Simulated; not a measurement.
The cell whose phonons are given is a generated cell of Te: the first start was made by placing the elements on the sites of a structure type, and the end was not matched to a known phase here, so it may be hypothetical. Known forms of Te include space group No. 152.

Phonons of a relaxed structure of Te by density-functional perturbation theory (low response-accuracy setting, no LO–TO term) at Γ and zone-boundary points with q components 0 or ½ of the primitive reciprocal vectors. The numbers are results of PBE (plane waves to 420 eV, PAW, scalar-relativistic), not measurements. Γ-centred k-mesh 10×10×6, Fermi–Dirac smearing 0.05 eV. The values are rounded to 5 cm⁻¹; in metals and narrow-gap cells they move by 10 % and more with mesh and smearing.

```xyz
4
Lattice="4.2112 0.0000 0.0000 -2.1056 3.6470 0.0000 0.0000 0.0000 8.3962" Properties=species:S:1:pos:R:3 pbc="T T T"
Te     0.0000     0.0000     4.1981
Te     0.0000     0.0000     0.0000
Te     0.0000     2.4314     6.2971
Te     2.1056     1.2157     2.0990
```

Space group P6₃/mmc (No. 194).

Task: Are there soft modes? Where, and how strong?

Result: No instability shows at these points (nothing beyond 15i cm⁻¹, the threshold used here). Other wavevectors were not sampled, so this does not prove stability.

Task: Give the phonon wavenumbers.

Result: 
```csv
q,wavenumbers (cm⁻¹; i marks imaginary)
Γ,"0 (×3), 25 (×2), 45 (×2), 50 (×2), 105, 125, 140"
"M (½, 0, 0)","15, 30, 40, 45, 50, 55, 65 (×2), 80, 90, 95, 115"
"A (0, 0, ½)","25 (×4), 50 (×4), 70 (×2), 115 (×2)"
"L (½, 0, ½)","35 (×2), 40 (×2), 50 (×2), 75 (×4), 80 (×2)"
```

No spin polarisation in the result.
